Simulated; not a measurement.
BeS (zinc blende, F-43m), a = b = c = 4.8683 Å, α = β = γ = 90.00°; the cell used has 2 atoms.

Relaxed with r²SCAN in a plane-wave PAW code. Indices refer to the conventional cell of F-43m, a = 4.868 Å, b = 4.868 Å, c = 4.868 Å, α = 90.00°, β = 90.00°, γ = 90.00°.

### Question
Simulate the powder diffraction pattern (Fe Kα, λ = 1.93735 Å; lines above 1 %) up to 2θ = 90°.

### Answer
Simulated powder pattern, Fe Kα, λ = 1.93735 Å (kinematic, ideal powder, no thermal factors, no anomalous dispersion; the 30 strongest lines at most, above 1 %, up to 2θ = 90°):

| 2θ (°) | d (Å) | I/Imax (%) | hkl |
|---|---|---|---|
| 40.32 | 2.811 | 100 | (111) |
| 46.90 | 2.434 | 30 | (200) |
| 68.50 | 1.721 | 38 | (220) |
| 82.59 | 1.468 | 34 | (311) |
| 87.14 | 1.405 | 6.5 | (222) |

The r²SCAN relaxation kept the symmetry of its start.

Potentials: the earlier of the program's two PAW sets. The files were generated under PBE; for other functionals the program regenerates the frozen cores, and for LDA and PBEsol the local potential too.
